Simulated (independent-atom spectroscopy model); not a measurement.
X-ray reflectivity of TiN / Si / SiC

Model calculation of the specular X-ray reflectivity by Parratt recursion with Névot-Croce roughness and Henke factors; no beam divergence or background; θ is the grazing angle of incidence, not 2θ. Photon energy 17479.3 eV; layers from the top.

```
layer  density (g/cm³)  thickness (nm)  roughness of its top (nm)
  TiN             4.74            4.02                       0.62
   Si             2.02            40.7                       0.26
  SiC             3.21       substrate                       0.54
```

(θ (°), log₁₀ R): (0.060, -0.01), (0.070, -0.01), (0.080, -0.01), (0.090, -0.02), (0.100, -0.11), (0.110, -0.03), (0.120, -0.28), (0.130, -0.43), (0.140, -0.89), (0.150, -1.19), (0.160, -0.88), (0.170, -0.98), (0.180, -1.36), (0.190, -1.38), (0.200, -1.23), (0.210, -1.32), (0.220, -1.62), (0.230, -1.70), (0.240, -1.56), (0.250, -1.60), (0.260, -1.84), (0.270, -2.03), (0.280, -1.92), (0.290, -1.89), (0.300, -2.06), (0.310, -2.32), (0.320, -2.33), (0.330, -2.23), (0.340, -2.31), (0.350, -2.57), (0.360, -2.76), (0.370, -2.65), (0.380, -2.62), (0.390, -2.82), (0.400, -3.18), (0.410, -3.21), (0.420, -3.06), (0.430, -3.15), (0.440, -3.53), (0.450, -3.96)

The reflectivity stays below one half from 0.13° on. Away from its ends the grid shows 8 minima deeper than 0.02 in log₁₀ R, and log₁₀ R is -4.0 at 0.45°.
